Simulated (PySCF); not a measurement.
**C2H2N3 (SMILES C1=NC=N[N]1, multiplicity 2): values from several kinds of calculation**

```tsv
quantity	value	level	conditions
dipole moment	1.37 D	CAM-B3LYP/def2-TZVP, PySCF	[1]
dipole moment	0.68 D	PBE/def2-TZVP, PySCF	[2]
dipole moment	0.65 D	PBE0/def2-TZVP, PySCF	[2]
mean static polarisability	39.5 bohr³	CAM-B3LYP/def2-TZVP, PySCF	[1]
mean static polarisability	56.1 bohr³	PBE/def2-TZVP, PySCF	[2]
mean static polarisability	71.6 bohr³	PBE0/def2-TZVP, PySCF	[2]
```

[1] gas phase, geometry B3LYP-D3(BJ)/def2-SVP (planar C2v, not a minimum). [2] gas phase, geometry PBE0-D3(BJ)/def2-SVP.

The three calculations reached different electronic solutions of this radical, so the spread is not that of three functionals on one state. With CAM-B3LYP the spin lies mainly on the two carbons (Mulliken 0.47 each). With PBE it lies on the two adjacent nitrogens (0.43 each), the dipole points the opposite way, and the out-of-plane polarisability is unusually large (72.8 bohr³). The PBE0 solution breaks the symmetry of the planar molecule: its dipole has an out-of-plane component of 0.25 D and its polarisability along the twofold axis is inflated to 140 bohr³, so the PBE0 values should not be taken as properties of the radical.
